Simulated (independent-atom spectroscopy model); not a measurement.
# Neutron scattering length density of La₃Al₁₁

Material: La₃Al₁₁, density 4.042 g/cm³ (from a DFT-relaxed cell). Computed from tabulated neutron scattering lengths and cross sections; absorption goes as the wavelength, and magnetic scattering is left out.

Input settings:

```yaml
task: "neutron"
elements: ["La", "Al"]
counts: [3, 11]
density: 4.042   # g/cm^3
wavelength: 4.0   # A
hydrogen: "none present"
```

Wavelength 4 Å.

| Item | Value |
| --- | --- |
| Scattering length density | 2.14 × 10⁻⁶ Å⁻² |
| Critical q | 0.0104 Å⁻¹ |
| Absorption coefficient | 0.224 cm⁻¹ |
| Incoherent coefficient | 0.0119 cm⁻¹ |
| N × coherent cross section (no crystal structure) | 0.143 cm⁻¹ |
| 1/e length, absorption and incoherent | 42.5 mm |
| X-ray scattering length density at Cu Kα (rₑNΣf₁, Henke) | 30.0 × 10⁻⁶ Å⁻² |
